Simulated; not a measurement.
The cell whose phonons are given is a generated cell of Ru: the first start was made by placing the elements on the sites of a structure type, and the end was not matched to a known phase here, so it may be hypothetical. Known forms of Ru include space group No. 194.

Phonons of a relaxed structure of Ru by density-functional perturbation theory (low response-accuracy setting, no LO–TO term) at Γ and zone-boundary points with q components 0 or ½ of the primitive reciprocal vectors. Method: PBEsol (plane waves to 420 eV, PAW, scalar-relativistic). Γ-centred k-mesh 10×10×14, Fermi–Dirac smearing 0.05 eV. The values are rounded to 5 cm⁻¹; in metals and narrow-gap cells they move by 10 % and more with mesh and smearing.

```xyz
3
Lattice="4.2199 0.0000 0.0000 -2.1100 3.6545 0.0000 0.0000 0.0000 2.6541" Properties=species:S:1:pos:R:3 pbc="T T T"
Ru     0.0000     0.0000     0.0000
Ru     0.0000     2.4364     1.3270
Ru     2.1100     1.2182     1.3270
```

Space group P6/mmm (No. 191).

```csv
q,wavenumbers (cm⁻¹; i marks imaginary)
Γ,"0 (×3), 160 (×2), 160, 220, 275 (×2)"
"M (½, 0, 0)","105, 125, 130, 135, 150, 185, 190, 255, 270"
"A (0, 0, ½)","50, 90 (×2), 130 (×2), 205, 235, 260 (×2)"
"L (½, 0, ½)","50, 105, 115, 125, 200, 215, 230, 255, 265"
```

No instability shows at these points (nothing beyond 15i cm⁻¹, the threshold used here). Other wavevectors were not sampled, so this does not prove stability.

The run was done without spin polarisation.
